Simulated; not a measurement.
Density of states of a HfCrN2 cell (elements on a rock salt lattice, relaxed), per eV and atom, broadened by Gaussian smearing of width 0.1 eV and averaged over bins of 0.3 eV, from 8 eV under the Fermi level at most up to where the solved bands end.

The calculation used DFT PBE, scalar-relativistic, plane waves, PAW.

Settings: cutoff 420 eV, Γ-centred mesh 7×7×4 on the computed 20-atom cell, Gaussian smearing of 0.10 eV; collinear spin from starting moments 0 0 0 0 0 0 0 0 0 0 -2.94 2.42 1.34 -2.37 2.41 0 0 0 0 0 μB.

```xyz
20
Lattice="2.2005 2.2017 4.3858 -2.1986 -2.1980 4.3830 6.5822 -4.3820 2.1917" Properties=species:S:1:pos:R:3 pbc="T T T"
N     4.3964   -2.1954    8.8144
N     6.5776   -2.2608    6.5797
N     4.4659   -4.3798    6.5763
N     0.0627   -0.0626    6.5286
N    -0.0143   -2.1799    4.3898
N     2.1254   -2.1928    2.1952
N     2.1914   -2.1274    6.5780
N     4.3940   -2.1965    4.3438
N     0.0641   -0.0633    2.2435
N     2.1791    0.0127    4.3833
Cr    4.2356   -2.0445    2.1974
Cr    2.1674    0.0224    2.1946
Cr    4.4486   -2.2481    6.5787
Cr    0.1023   -0.1069    4.3835
Cr    2.1637    0.0325    6.5785
Hf    4.3667   -4.3698    4.3854
Hf    6.5775   -2.1812    4.3864
Hf    2.2051    2.1897    4.3874
Hf    2.1678   -2.1689    4.3863
Hf    4.3998   -0.0010    4.3876
```

| E − E_F (eV) | total | N 2p | Cr 3d | Hf 5d | N 2s |
| --- | --- | --- | --- | --- | --- |
| -7.90 | 0.145 | 0.077 | 0.015 | 0.036 | 0.002 |
| -7.60 | 0.242 | 0.132 | 0.025 | 0.056 | 0.003 |
| -7.30 | 0.383 | 0.216 | 0.038 | 0.082 | 0.006 |
| -7.00 | 0.487 | 0.286 | 0.049 | 0.091 | 0.008 |
| -6.70 | 0.521 | 0.320 | 0.051 | 0.083 | 0.008 |
| -6.40 | 0.518 | 0.332 | 0.050 | 0.072 | 0.008 |
| -6.10 | 0.438 | 0.294 | 0.037 | 0.063 | 0.007 |
| -5.80 | 0.674 | 0.450 | 0.059 | 0.128 | 0.006 |
| -5.50 | 1.229 | 0.781 | 0.161 | 0.235 | 0.011 |
| -5.20 | 1.129 | 0.700 | 0.214 | 0.174 | 0.009 |
| -4.90 | 1.117 | 0.690 | 0.253 | 0.135 | 0.008 |
| -4.60 | 0.908 | 0.565 | 0.204 | 0.106 | 0.007 |
| -4.30 | 0.666 | 0.423 | 0.140 | 0.080 | 0.005 |
| -4.00 | 0.553 | 0.360 | 0.107 | 0.066 | 0.004 |
| -3.70 | 0.422 | 0.284 | 0.079 | 0.045 | 0.002 |
| -3.40 | 0.298 | 0.209 | 0.051 | 0.028 | 0.001 |
| -3.10 | 0.125 | 0.086 | 0.023 | 0.012 | 0.000 |
| -2.80 | 0.107 | 0.059 | 0.032 | 0.014 | 0.000 |
| -2.50 | 0.118 | 0.043 | 0.053 | 0.020 | 0.000 |
| -2.20 | 0.199 | 0.052 | 0.113 | 0.029 | 0.001 |
| -1.90 | 0.323 | 0.070 | 0.210 | 0.036 | 0.002 |
| -1.60 | 0.539 | 0.101 | 0.383 | 0.042 | 0.003 |
| -1.30 | 0.741 | 0.131 | 0.551 | 0.041 | 0.004 |
| -1.00 | 0.451 | 0.073 | 0.337 | 0.030 | 0.002 |
| -0.70 | 0.201 | 0.033 | 0.121 | 0.041 | 0.002 |
| -0.40 | 0.369 | 0.042 | 0.235 | 0.079 | 0.006 |
| -0.10 | 0.395 | 0.051 | 0.260 | 0.064 | 0.010 |
| 0.20 | 0.394 | 0.049 | 0.265 | 0.060 | 0.010 |
| 0.50 | 0.637 | 0.081 | 0.413 | 0.111 | 0.016 |
| 0.80 | 0.753 | 0.096 | 0.504 | 0.113 | 0.020 |
| 1.10 | 0.847 | 0.109 | 0.587 | 0.112 | 0.018 |

The columns after the total are the largest Löwdin projections on the valence shells of the potentials, so they needn't add up, and the weight of a shell that a potential lacks goes to other orbitals. The cell has no gap on the mesh.

Spin-orbit coupling is left out, which matters for the bands of heavy elements.

Cost: 2 runs of about 80 core-minutes in all (earlier runs that led there not counted), on Arm Neoverse V1 (shared hosts).